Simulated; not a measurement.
BaB₂: course of a relaxation

Method: DFT PBE, scalar-relativistic, plane waves, PAW. Run with 420 eV cutoff, 15×15×8 k-mesh, Gaussian smearing of 0.10 eV, no spin polarisation.

What was changed in FeB2: Fe → Ba on all its sites, cell and atoms relaxed.

Command:

```bash
dft run input.yaml --threads 1 --pin off --max-ram 1331MiB --backend cpu --events-out ev --progress --plain --runs-dir out
```

Input:

```yaml
crystal:
  lattice:
    - [3.2355768175, 0.0, 0.0]
    - [-1.6177884088, 2.8020917198, 0.0]
    - [0.0, 0.0, 5.0249613391]
  atoms:
    - { symbol: Ba, position: [0.0, 0.0, 0.0] }
    - { symbol: B, position: [0.3333333333, 0.6666666667, 0.5] }
    - { symbol: B, position: [0.6666666667, 0.3333333333, 0.5] }
basis:
  ecutwfc: 420
kpoints:
  mp_grid: { grid: [15, 15, 8] }
hamiltonian:
  xc: pbe
scf:
  occupations: { method: gaussian, width: 0.1 }
output:
  forces: true
  stress: true
  eigenvalues: true
relax:
  adjacent_minimum: "off"
  f_tol: 0.01
  max_steps: 60
  cell: { stress_tol: 0.1 }
```

F is the free energy. Steps run on the plane waves of an earlier cell, but the last one, and at times one on the way, on a freshly chosen basis, so a repeated geometry can differ a little in energy.

Steps:

| step | F − F(1) (eV) | largest force component (eV/Å) | V (Å³/atom) | P (GPa) |
| --- | --- | --- | --- | --- |
| 1 | 0.0000 | 0.000 | 15.186 | 0.38 |
| 2 | -0.0016 | 0.000 | 14.867 | 2.58 |
| 3 | -0.0113 | 0.000 | 15.265 | -0.12 |
| 4 | -0.0114 | 0.000 | 15.247 | 0.00 |
| 5 | -0.0115 | 0.000 | 15.247 | 0.00 |

Relaxed structure:

```
CELL_PARAMETERS angstrom
3.27182 0.00000 0.00000
-1.63591 2.83348 0.00000
0.00000 0.00000 4.93386
ATOMIC_POSITIONS crystal
Ba 0.00000 0.00000 0.00000
B 0.33333 0.66667 0.50000
B 0.66667 0.33333 0.50000
```

Symmetry: P6/mmm, No. 191, hexagonal system. The conventional cell has a = 3.272 Å, b = 3.272 Å, c = 4.934 Å, α = 90.00°, β = 90.00°, γ = 120.00°. Ba (site symmetry 6/mmm) is surrounded by 12 B at 3.11 Å and 6 Ba at 3.27 Å. B (site symmetry -6m2) has 3 B at 1.89 Å as nearest neighbours.

The run converged. The run took about 40 core-seconds.